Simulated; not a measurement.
# Field gradients of MgMnCd6O8 from run to run

Cell of run 1: a computed structure from the Materials Project (it need not be an observed phase), taken as it stands.

Space group Fm-3m (No. 225); a = 9.4215 Å.

| site | Wyckoff | site symmetry | x | y | z |
| --- | --- | --- | --- | --- | --- |
| Mg | 4b | m-3m | 0.5000 | 0.5000 | 0.5000 |
| Mn | 4a | m-3m | 0.0000 | 0.0000 | 0.0000 |
| Cd | 24d | m.mm | 0.0000 | 0.2500 | 0.2500 |
| O9 | 24e | 4m.m | 0.2550 | 0.5000 | 0.5000 |
| O10 | 8c | -43m | 0.2500 | 0.2500 | 0.2500 |

One atom of each set is listed; the run and its k-mesh use a cell of 16 atoms with edges of 6.66, 6.66, 6.66 Å.

All runs are DFT with the program (plane waves and PAW, scalar-relativistic unless spin–orbit coupling is named, Γ-centred meshes, Fermi–Dirac smearing where given) in this cell. Start moments of run 1 as typed (μB): 5 on each Mn, none on the rest.

Run 1: PBE, with a start moment, atoms as given; 420 eV, 6×6×6 k-points, smearing 0.05 eV.
Run 2: r2SCAN, with a start moment, atoms as given; 500 eV, 6×6×6 k-points, smearing 0.05 eV.
Run 3: PBE+U, with a start moment, atoms as given; 420 eV, 6×6×6 k-points, smearing 0.05 eV (U = 4.9 eV on Mn d).

```csv
run,Cd V_zz (η),O9 V_zz (η),absolute moment (μB)
1,-0.72 (0.68),-1.24 (0.00),5.0
2,-0.82 (0.74),-1.07 (0.00),5.1
3,?,?,?
```

V_zz in 10²¹ V/m²; 2 of the 5 sets of like atoms are followed.

(1) Estimate the row of run 3.

Answers

(1) Cd: -0.82 (0.66); O9: -1.51 (0.00); absolute moment (μB): 5.0. It lies nearest to run 1, from whose tensors on these sites it differs by 0.27 at most (largest principal value of the difference, on O9). Taken one at a time, the Hubbard term moves the tensors on these sites by up to 0.27 (largest principal value of the change, on O9), the functional (r2SCAN with its higher cutoff) by 0.17 (O9). Without a gap such differences can lie within the error of the k-mesh, so this order isn't firm.

Without spin–orbit coupling (the program notes it for Cd) the gradients can shift by some per cent, and by up to a factor of two, as the program warns. Semilocal functionals can leave a metal where correlation in the d or f shell opens a gap in the real compound, and that would change the values at and beside Mn. The magnetic order is the one that the run reached from its start moments, not necessarily the measured one. Semilocal functionals make gaps too small and can close them, so the real compound need not be a metal. For runs 1, 2, 3: All moments are parallel here, as the start or the cell imposes; many such compounds order antiparallel, where fields and spin densities carried over to other atoms largely cancel. In run 2 the program didn't check the stability of the electronic state in full, so a lower one may lie near. In run 2 the gap is small for the k-mesh or the smearing, and small gradients can still move by 0.1 × 10²¹ V/m² or more. In runs 1, 3 there is no gap above 0.1 eV, so the gradients can move by 10 % or more with the k-mesh. The cell isn't the equilibrium one in run 2 (calculated pressure -7 GPa), and the entry's cell may itself be off.

Timing: 3 timed runs behind this (inputs of 16 atoms) took 1.7 to 3.8 min of wall time each, on one thread of Arm Neoverse V2. Launch command: `dft run input.yaml --threads 1 --pin off --max-ram 3072MiB --backend cpu --events-out ev --progress --plain --runs-dir out`. The hosts were shared, and the program was a development build.
